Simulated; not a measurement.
Pa₃Rh (antiAuCu3 structure)

Computed with an electronic-structure code (plane waves, PAW, 420 eV cutoff): PBEsol, scalar-relativistic, collinear spin, 8×8×8 k-mesh, Gaussian smearing of 0.05 eV; PAW files: the program's generated set soft_2.

```xyz
4
Lattice="4.4043 0.0000 0.0000 0.0000 4.4043 0.0000 0.0000 0.0000 4.4043" Properties=species:S:1:pos:R:3 pbc="T T T"
Pa    0.0000    2.2021    2.2021
Pa    2.2021    2.2021    0.0000
Pa    2.2021    0.0000    2.2021
Rh    0.0000    0.0000    0.0000
```

The structure was built from a prototype; whether the compound forms in it isn't claimed.

Magnetic state: non-magnetic, site spin moments none.

Problem. Which orbitals carry the states at the Fermi level, and how many states are there?

Solution. Within 0.1 eV of it: Pa 5f 58 %, Pa 6d 28 %, Rh 4d 9 % (shares among the projected shells; no valence p shell of Pa is among them; no valence p shell of Rh is among them). The density of states at the Fermi level is about 10 states/eV per cell, averaged over 0.3 eV.

Density of states (tetrahedra, averaged over 0.3 eV; states/eV per cell of 4 atoms; energy in eV from the Fermi level; projections on Löwdin-orthogonalised atomic orbitals, summed over sites):

```tsv
E	total	Pa 5f up	Pa 5f down	Pa 6d up	Pa 6d down	Rh 4d up
-5.80	0.0	0.0	0.0	0.0	0.0	0.0
-5.50	0.0	0.0	0.0	0.0	0.0	0.0
-5.20	0.1	0.0	0.0	0.0	0.0	0.0
-4.90	0.3	0.0	0.0	0.1	0.1	0.0
-4.60	0.5	0.0	0.0	0.2	0.2	0.0
-4.30	1.1	0.0	0.0	0.3	0.3	0.1
-4.00	2.5	0.1	0.1	0.7	0.7	0.3
-3.70	4.6	0.1	0.1	1.0	1.0	0.9
-3.40	7.7	0.3	0.3	1.3	1.3	1.9
-3.10	8.1	0.3	0.3	1.1	1.1	2.2
-2.80	5.3	0.2	0.2	0.7	0.7	1.4
-2.50	6.5	0.3	0.3	0.6	0.6	2.1
-2.20	6.8	0.4	0.4	0.7	0.7	1.9
-1.90	2.6	0.3	0.3	0.6	0.6	0.3
-1.60	3.4	0.4	0.4	0.8	0.8	0.3
-1.30	3.4	0.5	0.5	0.8	0.8	0.2
-1.00	3.9	0.6	0.6	0.9	0.9	0.2
-0.70	5.7	1.1	1.1	1.2	1.2	0.3
-0.40	9.3	1.8	1.8	1.8	1.8	0.7
-0.10	10.0	2.6	2.6	1.5	1.5	0.5
0.20	9.0	2.9	2.9	1.0	1.0	0.4
0.50	12.3	4.8	4.8	0.8	0.8	0.3
0.80	13.2	5.5	5.5	0.7	0.7	0.2
1.10	19.6	7.7	7.7	1.3	1.3	0.5
1.40	11.1	4.4	4.4	0.7	0.7	0.2
1.70	14.6	6.3	6.3	0.5	0.5	0.2
2.00	16.7	7.4	7.4	0.6	0.6	0.2
2.30	18.7	8.4	8.4	0.7	0.7	0.1
2.60	11.8	4.7	4.7	0.9	0.9	0.1
2.90	6.5	2.3	2.3	0.7	0.7	0.1
3.20	4.5	1.3	1.3	0.8	0.8	0.1
3.50	4.3	1.0	1.0	0.9	0.9	0.0
3.80	3.3	0.7	0.7	0.8	0.8	0.0
4.10	3.2	0.6	0.6	0.8	0.8	0.0
4.40	3.4	0.5	0.5	0.9	0.9	0.0
4.70	3.0	0.4	0.4	0.9	0.9	0.0
5.00	2.9	0.3	0.3	0.9	0.9	0.0
5.30	1.6	0.1	0.1	0.5	0.5	0.0
```

No spin–orbit coupling, a notable omission for heavy elements. The starting moments died out; a magnetic state reached from other starts isn't excluded.

Cost: the run behind this (4 atoms in its input, 2 SCF iterations) needed 16 s (wall time) on 4 threads (processor not recorded). The program was a development build.
